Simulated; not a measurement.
Input:

Input:
```yaml
crystal:
  lattice:
    - [2.0066475859, 1.1585385239, 6.6895134348]
    - [-2.0066475859, 1.1585385239, 6.6895134348]
    - [0.0, -2.3170770478, 6.6895134348]
  atoms:
    - { symbol: La, position: [0.7417544618, 0.7417544618, 0.7417544618] }
    - { symbol: La, position: [0.2582455382, 0.2582455382, 0.2582455382] }
    - { symbol: O, position: [0.6231091824, 0.6231091824, 0.6231091824] }
    - { symbol: O, position: [0.3768908176, 0.3768908176, 0.3768908176] }
    - { symbol: F, position: [0.8710178615, 0.8710178615, 0.8710178615] }
    - { symbol: F, position: [0.1289821385, 0.1289821385, 0.1289821385] }
kpoints:
  mp_grid: { grid: [8, 8, 8] }
basis: { xc_grid: 2 }
hamiltonian:
  xc: pbesol
  pseudopotentials: { kind: paw }
scf:
  occupations: { method: gaussian, width: 0.01 }
relax:
  f_tol: 0.002
  max_steps: 60
  cell: { stress_tol: 0.015 }
output: { eigenvalues: true }
```

Output (shortened):

```
basis.fft_grid_basis auto: the FFT boxes are laid along the combinations [[1, 0, -1], [0, 1, -1], [0, 0, 1]] of the cell's own vectors, 4.013, 4.013 and 7.079 …
Pseudopotential: La, paw, valence charge 11
Pseudopotential: O, paw, valence charge 6
Pseudopotential: F, paw, valence charge 7
Functional definition: PBEsol
Crystal: 6 atoms, lattice volume = 93.310 Å³
Basis set: ecut = 420 eV, 1817 PW (Γ), FFT grids on a1−a3, a2−a3, a3, exchange–correlation on 54×54×96 points (8 copies of the dense FFT grid, shifted against one another)
Bands: 30, of which v1, the nominal top of the filled ones, is band 24 counted from 1 (23 counted from 0)
Symmetry: 12 space group operations
Space group: R-3m (ITA 166), of the structure as read, at distance tolerance 4.5e-5 Å
k-points: 65 of 512
SCF iter   1: F=—  HF=-15057.762078 eV  |F-HF|=—  |Δ(HF+E_count)|=         —  Δρ=1.58e-2  dr2=1.84e-1  ethr=1.77e-3  ⟨swp⟩=6.5  Hψ=8946  notcnv=0
preconditioner: auto → Resta (q_TF=auto, 2.442 Å⁻¹)
SCF iter   2: F=—  HF=-15057.722239 eV  |F-HF|=—  |Δ(HF+E_count)|=   3.98e-2  Δρ=4.74e-3  dr2=1.42e-2  ethr=3.83e-4  ⟨swp⟩=3.4  Hψ=4401  notcnv=0  defer=90
SCF iter   3: F=—  HF=-15057.719500 eV  |F-HF|=—  |Δ(HF+E_count)|=   2.74e-3  Δρ=1.15e-3  dr2=1.05e-3  ethr=2.95e-5  ⟨swp⟩=3.9  Hψ=3698  notcnv=0  defer=90
SCF iter   4: F=—  HF=-15057.719767 eV  |F-HF|=—  |Δ(HF+E_count)|=   2.67e-4  Δρ=5.89e-4  dr2=2.79e-4  ethr=2.18e-6  ⟨swp⟩=3.5  Hψ=4009  notcnv=0  defer=90
SCF iter   5: F=—  HF=-15057.719803 eV  |F-HF|=—  |Δ(HF+E_count)|=   3.58e-5  Δρ=1.33e-4  dr2=2.40e-5  ethr=5.82e-7  ⟨swp⟩=2.1  Hψ=3525  notcnv=0  defer=90
SCF iter   6: F=—  HF=-15057.719853 eV  |F-HF|=—  |Δ(HF+E_count)|=   4.97e-5  Δρ=3.70e-5  dr2=1.37e-6  ethr=4.99e-8  ⟨swp⟩=2.0  Hψ=3201  notcnv=0  defer=90
SCF iter   7: F=-15057.719856 eV  HF=-15057.719856 eV  |F-HF|=1.94e-7  |Δ(HF+E_count)|=   2.97e-6  Δρ=7.87e-6  dr2=7.09e-8  ethr=2.08e-10  ⟨swp⟩=12.9  Hψ=11398  notcnv=0
SCF 1 converged in 7 iterations: F = -15057.719856 eV  dr2 = 7.09e-8
relax step   1: F+E_penalty+E_count = -15057.71985605 eV  Δ(F+E_penalty+E_count) = +0.000e0 eV  max|allowed force component| = 1.866e-3 eV/Å  Δτ_max = 0.0000 Å  P = -0.005 GPa  Ω = 93.310 Å³  (7 SCF iters, dr2 threshold 1.00e-7 eV, accepted)
Crystal: 6 atoms, lattice volume = 93.310 Å³
iter 1 solved again at ethr=5.37e-9 eV; its pass at ethr=3.10e-3 eV (dr2=2.58e-6 eV) is discarded
SCF iter   1: F=—  HF=-15057.719837 eV  |F-HF|=—  |Δ(HF+E_count)|=         —  Δρ=8.57e-6  dr2=7.57e-8  ethr=5.37e-9  ⟨swp⟩=5.6  Hψ=16821  notcnv=0
preconditioner: auto → Resta (q_TF=auto, 2.442 Å⁻¹)
SCF iter   2: F=—  HF=-15057.719856 eV  |F-HF|=—  |Δ(HF+E_count)|=   1.89e-5  Δρ=5.35e-6  dr2=3.35e-8  ethr=1.58e-10  ⟨swp⟩=2.0  Hψ=3518  notcnv=0
SCF iter   3: F=—  HF=-15057.719856 eV  |F-HF|=—  |Δ(HF+E_count)|=   1.06e-7  Δρ=4.63e-6  dr2=2.12e-8  ethr=6.98e-11  ⟨swp⟩=2.1  Hψ=3294  notcnv=0
SCF iter   4: F=—  HF=-15057.719856 eV  |F-HF|=—  |Δ(HF+E_count)|=   1.64e-8  Δρ=1.46e-6  dr2=1.79e-9  ethr=4.41e-11  ⟨swp⟩=2.0  Hψ=3250  notcnv=0
SCF iter   5: F=—  HF=-15057.719856 eV  |F-HF|=—  |Δ(HF+E_count)|=   3.23e-9  Δρ=5.50e-7  dr2=1.76e-10  ethr=3.72e-12  ⟨swp⟩=2.1  Hψ=3271  notcnv=0
SCF iter   6: F=—  HF=-15057.719856 eV  |F-HF|=—  |Δ(HF+E_count)|=  2.96e-10  Δρ=2.43e-7  dr2=3.18e-11  ethr=1.00e-12  ⟨swp⟩=2.0  Hψ=2723  notcnv=0
SCF iter   7: F=-15057.719856 eV  HF=-15057.719856 eV  |F-HF|=5.46e-12  |Δ(HF+E_count)|=  3.64e-12  Δρ=7.90e-8  dr2=5.04e-12  ethr=1.00e-12  ⟨swp⟩=5.9  Hψ=9786  notcnv=0
SCF 2 converged in 7 iterations: F = -15057.719856 eV  dr2 = 5.04e-12
relax step   2: F+E_penalty+E_count = -15057.71985609 eV  Δ(F+E_penalty+E_count) = -3.928e-8 eV  max|allowed force component| = 1.843e-3 eV/Å  Δτ_max = 0.0000 Å  P = -0.004 GPa  Ω = 93.310 Å³  stress off target by 4.79e-3 GPa  SCF on the basis re-selected at …
basis re-selected at this cell: Δ(F+E_penalty+E_count) = -3.928e-8 eV, ΔP = +0.001 GPa vs the last step
the relaxation is at rest under the 12 symmetry operations that the run kept from its start: a minimum is not shown …
SCF converged after 7 iterations
Free energy (F): -15057.719856 eV
Harris-Foulkes:  -15057.719856 eV  (|F-HF|=5.46e-12)
Internal energy: -15057.719856 eV  (E = F + TS)
E sigma→0 (E₀):  -15057.719856 eV
Fermi energy:    10.588257 eV
--- Per-component energies (eV) ---
  E_band       = -77.892733
  E_kinetic    = 1149.521795
  E_local      = -2402.002699  (includes V_loc(G=0)·N_el)
  E_nonlocal   = 439.943093
  E_hartree    = 878.873921
  E_xc         = -582.744083
  E_vxc        = -688.290158  (∫ρ·V_xc dr)
  E_paw        = -11350.671585  (= ΣΔE_a)
  E_vpaw       = -334.821557  (= ΣTr[D̂ρ^β])
  E_aug_tail   = 0.008865  (compensation charges beyond the density's cutoff)
  E_ewald      = -3191.143644
  E_core_change = 0.494480  (= ΣΔE_core)
  E_smearing   =  0.000000  (= −TS)
  E_closure    = 0.000000  (closes the sum)
  Σ components = -15057.719856   (vs F -15057.719856, Δ=0.00e0)
  [band-id]    e_kinetic+e_local+e_nonlocal+2·e_hartree+e_vxc+e_vpaw+e_augmentation_tail = -77.892818   (vs E_band -77.892733, Δ=-8.42e-5)
--- Forces (eV/Å), atoms counted from 1 ---
  atom   1  La     0.00000000     0.00000000     0.00184319
  atom   2  La     0.00000000     0.00000000    -0.00184319
  atom   3  O      0.00000000     0.00000000    -0.00029398
  atom   4  O      0.00000000     0.00000000     0.00029398
  atom   5  F      0.00000000     0.00000000     0.00117063
  atom   6  F      0.00000000     0.00000000    -0.00117063
  max |Σ_I F_I| component: 2.17e-19 eV/Å
--- Stress (GPa, compression-positive) ---
       -0.004036       0.000000       0.000000
        0.000000      -0.004036       0.000000
        0.000000       0.000000      -0.004794
  P = ⅓ Tr σ = -0.0043 GPa (-0.043 kbar)
--- Band table (eV; the first three rows and the last of 65) ---
  k-point 0: bands = ["-21.2586", "-21.0510", "-13.6726", "-13.2766", "-7.9645", "-6.8793", "-4.7917", "-4.7917", "-4.5674", "-4.5674", "-4.5366", "-3.6181", "3.9062", "4.0625", "4.0625", "4.7346", "4.7346", "5.1357", "7.0777", "7.0838", "7.0838", "7.2323", …
  k-point 1: bands = ["-21.2326", "-21.0395", "-13.6740", "-13.3108", "-8.0563", "-7.1433", "-4.8290", "-4.6368", "-4.6116", "-4.5762", "-4.4760", "-3.5436", "3.9642", "4.1270", "4.2121", "4.8424", "4.8630", "5.0437", "6.9575", "7.0653", "7.1198", "7.2071", …
  k-point 2: bands = ["-21.1655", "-21.0146", "-13.6759", "-13.3978", "-8.2491", "-7.6413", "-4.9161", "-4.7590", "-4.7154", "-4.5494", "-4.0407", "-3.3606", "4.1640", "4.2748", "4.4235", "4.9797", "5.0476", "5.0771", "6.6643", "7.0783", "7.1555", "7.3844", …
  k-point 64: bands = ["-21.2009", "-21.1127", "-13.6534", "-13.2768", "-8.0075", "-6.8808", "-4.7430", "-4.7430", "-4.6207", "-4.6207", "-4.3903", "-3.7752", "4.2156", "4.2169", "4.2169", "4.6219", "4.6219", "5.1669", "6.7311", "7.0531", "7.0531", "7.1766", …
--- Relaxed structure (1 steps of the walk, 1 accepted, 1 SCFs on fresh bases) ---
  F+E_penalty+E_count = -15057.71985609 eV   max|allowed force component| = 1.843e-3 eV/Å   (the final SCF, on the basis selected at the relaxed cell)
  cell:  # Å, volume = 93.3098 Å³
    - [2.0066475859103248, 1.158538523894039, 6.6895134348]
    - [-2.0066475859103248, 1.158538523894039, 6.6895134348]
    - [0.0, -2.3170770477880773, 6.6895134348]
  atoms:
    - { symbol: La, position: [0.7417544618000002, 0.7417544618000002, 0.7417544618] }
    - { symbol: La, position: [0.25824553820000007, 0.25824553820000007, 0.2582455382] }
    - { symbol: O, position: [0.6231091824000001, 0.6231091824000001, 0.6231091824] }
    - { symbol: O, position: [0.37689081760000004, 0.37689081760000004, 0.3768908175999999] }
    - { symbol: F, position: [0.8710178615000002, 0.8710178615000002, 0.8710178615] }
    - { symbol: F, position: [0.12898213850000004, 0.12898213850000004, 0.12898213850000004] }
```

Cost: very roughly 50 core-seconds on shared cores.

The first step of the workflow began from a Materials Project structure, measured or hypothetical; the Crystallography Open Database files this formula in space group No. 166, but the cells were not matched. Whether it is the stable phase at ambient conditions was not checked. The cell was relaxed with PBEsol under the symmetry of its start; its stability against distortions is not shown here. Scalar-relativistic: spin–orbit coupling is off unless named, which matters more the heavier the elements.

Potentials: the later of the program's two PAW sets.

The program is a plane-wave DFT code.
